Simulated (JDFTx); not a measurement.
surface: ZrH2(110), H outermost, slab composition Zr3H8
bulk: ZrH2, I4/mmm, lattice of mp-24286 (not re-optimised)
slab: 11 atoms in 7 planes, 1x1, 7.1 Å between the outermost planes
in-plane cell: 3.331 × 3.331 Å, 11.01 Å²
cell height: 23.5 Å
sampling: 6×6×1 k mesh, Fermi smearing 0.01 Ha, no spin polarisation

Whether this polymorph is the ambient one wasn't checked. Neither spin polarisation nor a larger cell was tried.

Profiles through the double layer of this slab, charged, in nonlinear PCM (GLSSA13), water, 1 M KF; PBE, GBRV ultrasoft potentials, plane waves to 20/100 Ha, a modified build of JDFTx. z is the height above the outermost atoms, φ the plane-averaged electrostatic potential energy of an electron (zero in the bulk liquid), ρ_b the bound charge of solvent and ions, s the cavity shape function (0 in the solid, 1 in the liquid).

```tsv
z (Å)	n (e/Å³)	s	φ (eV)	ρ_b (10⁻³ e/Å³)
0.93	0.0299	0.04	-0.372	-4.32
1.40	0.0071	0.51	-0.007	-0.64
1.87	0.0017	0.99	-0.001	1.78
2.34	0.0004	1.00	0.000	0.48
2.81	0.0001	1.00	0.000	0.12
3.28	0.0000	1.00	0.000	0.03
3.75	0.0000	1.00	0.000	0.01
4.22	0.0000	1.00	0.000	0.00
4.69	0.0000	1.00	0.000	0.00
5.16	0.0000	1.00	0.000	0.00
5.63	0.0000	1.00	0.000	0.00
6.10	0.0000	1.00	0.000	0.00
6.57	0.0000	1.00	0.000	0.00
7.04	0.0000	1.00	0.000	0.00
7.51	0.0000	1.00	0.000	0.00
7.98	0.0000	1.00	0.000	0.00
```

Q: Is the electrode positively or negatively charged, and roughly by how much?

A: Positively: σ = 2.3 μC/cm² per face. The liquid's bound charge is of the opposite sign overall, and far from the surface φ decays with the screening length (3.0 Å).
